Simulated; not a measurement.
A starting guess for Co2C:

```xyz
3
Lattice="2.7066 0.0000 0.0000 -1.3533 2.3440 0.0000 0.0000 0.0000 4.3664" Properties=species:S:1:pos:R:3 pbc="T T T"
C      0.0000     0.0000     0.0000
Co     0.0000     1.5627     1.1003
Co     1.3533     0.7813     3.2661
```

Spin-polarised; directions of the starting spins, atom by atom: 0 ↑ ↑.

### Question
What pressure and largest force component does PBEsol in a plane-wave PAW code find here?

### Answer
-13.0 GPa and 0.71 eV/Å.

### Question
Cell and atoms are relaxed under the start's symmetry. What changes?

### Answer
The volume shrinks by 2.6 % and the energy changes by -29 meV/atom; space group P-3m1. Structure at the end of this first relaxation, on a coarse k-mesh:
```xyz
3
Lattice="2.7579 0.0000 0.0000 -1.3790 2.3884 0.0000 0.0000 0.0000 4.0963" Properties=species:S:1:pos:R:3 pbc="T T T"
C      0.0000     0.0000     0.0000
Co     0.0000     1.5923     0.9883
Co     1.3790     0.7961     3.1080
```

A made-up cell: these elements were put on the sites of a structure type; neither database checked (COD, Materials Project) lists it. COD files the formula under space group No. 58. Its standing as an ambient phase is unchecked. The PBEsol relaxation kept the symmetry of its start; whether a distortion lowers the energy is not shown. The workflow began spin-polarised and lost its moments.

Potentials: the earlier of the program's two PAW sets. The files were generated under PBE; for other functionals the program regenerates the frozen cores, and for LDA and PBEsol the local potential too.
